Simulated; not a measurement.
A starting guess for As:

```xyz
2
Lattice="1.8782 1.0844 3.5147 -1.8782 1.0844 3.5147 0.0000 -2.1687 3.5147" Properties=species:S:1:pos:R:3 pbc="T T T"
As     0.0000     0.0000     2.3830
As     0.0000     0.0000     8.1612
```

Task: What pressure and largest force component does LDA (plane waves, PAW) find here?

Result: -1.1 GPa and 0.26 eV/Å.

Task: Cell and atoms are relaxed under the start's symmetry. What changes?

Result: The volume shrinks by 5.0 % and the energy changes by -12 meV/atom; space group R-3m. Structure at the end of this first relaxation, on a coarse k-mesh:
```xyz
2
Lattice="1.8831 1.0872 3.3225 -1.8831 1.0872 3.3225 0.0000 -2.1745 3.3225" Properties=species:S:1:pos:R:3 pbc="T T T"
As     0.0000     0.0000     2.2934
As     0.0000     0.0000     7.6740
```

Symmetry was held in the LDA relaxation.

Potentials: the later of the program's two PAW sets.
